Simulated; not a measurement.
RbCl (CsCl type, Pm-3m) at seven volumes, the unnamed program at the PBE level (PAW), scaled uniformly. One row is withheld.

```tsv
V (Å³/atom)	P (GPa)	gap on the k-mesh (eV)
29.159	1.96	5.20
30.120	1.19	5.05
31.082	0.54	4.90
32.043	0.00	4.77
33.004	-0.45	4.65
33.966	-0.83	4.54
34.927	?	?
```

Fit the shown pressures and predict the withheld one.

P = (3/2)B₀(x^(7/2) − x^(5/2))[1 + (3/4)(B′ − 4)(x − 1)] with x = (V₀/V)^(2/3). Least squares on the six rows gives V₀ = 32.045 Å³/atom, B₀ = 16.5 GPa, B′ = 4.93. At V = 34.927, x = 0.9442 and P = -1.15 GPa. The run itself gave -1.15 GPa.

Do the same for the gap.

A parabola in y = ln(V/V₀) gives E_g = 4.77 + (-4.2)y + (4)y² eV; at y = 0.0861 that is 4.44 eV. The run gave 4.43 eV.

The first step of the workflow began from a Materials Project structure, measured or hypothetical; the Crystallography Open Database files this formula in space group No. 221, but the cells were not matched. It is not the phase usual at ambient conditions (space group No. 225). Symmetry was held in the PBE relaxation; its stability against distortions is not shown here. Scalar-relativistic: spin–orbit coupling is off unless named, which matters more the heavier the elements.

Potentials: the later of the program's two PAW sets.
